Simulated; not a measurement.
Task: LaSe (rock salt, space group No. 225) is relaxed with plane-wave PAW PBEsol. What lattice parameters of the conventional cell result?

Result: a = 6.019 Å.

Task: Is it a metal or does it have a gap at this level?

Result: No gap at this level.

Space group Fm-3m (rock salt). The workflow started from an entry of the Crystallography Open Database (COD). Its standing as an ambient phase is unchecked. Symmetry was held in the PBEsol relaxation; its stability against distortions is not shown here. With an odd number of electrons in the cell and no spin polarisation, the count alone makes it a metal. Scalar-relativistic: spin–orbit coupling is off unless named, which matters more the heavier the elements.

Potentials: the later of the program's two PAW sets.
